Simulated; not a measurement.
Values for one crystal, relaxed and computed with an electronic-structure code at the r²SCAN level (PAW); other levels are named.

| Item | Result |
|---|---|
| Volume per atom | 18.41 Å³ |
| Electronic character | metallic (no gap) |
| Density of states at the Fermi level | 1.3 states/eV per atom (mean over ±0.08 eV) |
| Formation energy from the elements (no fitted shifts) | -0.59 eV/atom |

Q: Which of these materials gives this?
A) EuIr2, cubic Laves (MgCu2 type)
B) AgPt3, Cu3Au type
C) BaSr4, R-3m (Ba on 3a, Sr on 6c, Sr on 6c)
D) YPb2, Cmcm (Y on 4c, Pb on 4c, Pb on 4c)

A: A, EuIr2, cubic Laves (MgCu2 type)

Space group Fd-3m (cubic Laves (MgCu2 type)). The first step of the workflow began from a Materials Project structure, measured or hypothetical; the Crystallography Open Database copy checked does not list it. Its standing as an ambient phase is unchecked. The r²SCAN relaxation kept the symmetry of its start; whether a distortion lowers the energy is not shown. Spin order of the final state: ferrimagnetic (Eu moments parallel to each other, smaller Ir moments of about 0.4 μB opposed to them), chosen from 3 collinear starts compared on coarse meshes (ties went to the first, and starts can fall back to one state), not a proven ground state. Caveat: open 4f shells can settle in a state that is not the lowest. Other orbital occupations within this spin state were not tried. No Hubbard U is applied. The references are the lowest solids computed at this level, not always the standard phases. Spin–orbit coupling is left out wherever it is not named.

Potentials: the later of the program's two PAW sets.
